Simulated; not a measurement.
Values for one crystal, relaxed and computed with r²SCAN (plane waves, PAW); other levels are named.

```yaml
volume_per_atom: 28.02 Å³
band_gap: 0.59 eV (indirect)
smallest_direct_gap_on_the_standard_path: 0.87 eV
valence_band_maximum: off the standard path, at k = (0.216, 0.216, 0.375)
conduction_band_minimum: at L (3 equivalent valleys)
Formation energy from the elements (no fitted shifts): -0.032 eV/atom
```

Question: Pick the material that matches.
(A) ZnS, rock salt
(B) Ag2O, Pn-3m (Ag on 4c, O on 2a)
(C) Be2C, fluorite or antifluorite type
(D) GeTe, R3m (Ge on 3a, Te on 3a)

Answer: D, GeTe, R3m (Ge on 3a, Te on 3a)

The cell was relaxed with r²SCAN under the symmetry of its start. A crystal of weakly bound layers computed without a dispersion correction: the cell and the soft elastic constants depend strongly on that. The references are the lowest solids computed at this level, not always the standard phases. Scalar-relativistic: spin–orbit coupling is off unless named, which matters more the heavier the elements.

Potentials: the later of the program's two PAW sets.
